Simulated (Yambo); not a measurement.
**Excitons in SiO₂**

```
SiO2
1.0
    5.45971    -4.21945     0.00000
    5.45971     4.21945     0.00000
   -2.05535     0.00000     4.65102
O Si
8 4
Direct
  0.22067   0.14423   0.59153
  0.77933   0.85577   0.40847
  0.85577   0.77933   0.90847
  0.14423   0.22067   0.09153
  0.16058   0.83942   0.75000
  0.83942   0.16058   0.25000
  0.00000   0.50000   0.50000
  0.50000   0.00000   0.00000
  0.74324   0.94904   0.14030
  0.25676   0.05096   0.85970
  0.05096   0.25676   0.35970
  0.94904   0.74324   0.64030
```

The geometry is that of Materials Project entry mp-562490, symmetrised and not relaxed again.

BSE in Yambo on norm-conserving PBEsol (Quantum ESPRESSO, 84 Ry, without SOC) bands: 4×4×6 mesh, 16 valence and 9 conduction bands, static screening with 111 bands and a 3 Ry block, scissor 3.00 eV, Tamm-Dancoff; field along x.

```
state  energy (eV)  states within 2 meV  relative strength   class    main transitions
-----  -----------  -------------------  -----------------  ------  ------------------
1             7.44                    1             < 0.01    dark  several band pairs
2             7.45                    1             < 0.01    dark  several band pairs
3             7.83                    1             < 0.01    dark  several band pairs
4             7.84                    1             < 0.01    dark  several band pairs
5             7.99                    1               0.28    weak  several band pairs
6             8.01                    1             < 0.01    dark  several band pairs
7             8.16                    1             < 0.01    dark  several band pairs
8             8.30                    1               1.00  strong  several band pairs
```

These are vertical excitations (zero momentum); the indirect quasiparticle gap, about 8.77 eV, is smaller than the direct one (8.88 eV on the GW mesh). The direct quasiparticle gap on this mesh is 8.88 eV; counted from there, state 1 is bound by 1.44 eV. On a 2×2×4 mesh the same difference is 1.58 eV.

Spin singlets only. Strengths are relative to the strongest of the lowest states of this run; strong means a line over 3 % of the spectrum's maximum, dark under 0.03 %. Absolute energies carry the error of the G0W0 scissor, whose convergence isn't established; the long-wavelength screening was taken along (1,1,1) although the crystal is anisotropic.

This is not the ordinary phase of the substance.
